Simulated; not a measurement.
A starting guess for YN:

```
CELL_PARAMETERS angstrom
      3.18209     0.00000     0.00000
     -1.59104     2.75577     0.00000
      0.00000     0.00000     3.10556
ATOMIC_POSITIONS crystal
  Y  0.00000 0.00000 0.00000
  N  0.66667 0.33333 0.50000
```

Question: What pressure does r²SCAN in a plane-wave PAW code find here?

Answer: 11.9 GPa.

Question: Cell and atoms are relaxed under the start's symmetry. What changes?

Answer: The volume grows by 8.1 % and the energy changes by -106 meV/atom; space group P-6m2. Structure at the end of this first relaxation, on a coarse k-mesh:
```
CELL_PARAMETERS angstrom
      3.34240     0.00000     0.00000
     -1.67120     2.89461     0.00000
      0.00000     0.00000     3.04237
ATOMIC_POSITIONS crystal
  Y  0.00000 0.00000 0.00000
  N  0.66667 0.33333 0.50000
```

A made-up cell: these elements were put on the sites of a structure type; the Crystallography Open Database copy checked does not list it. COD files the formula under space group No. 225, so this cell is another polymorph or a model. Its standing as an ambient phase is unchecked. The cell was relaxed with r²SCAN under the symmetry of its start; whether a distortion lowers the energy is not shown. No spin polarisation was allowed.

Potentials: the later of the program's two PAW sets.
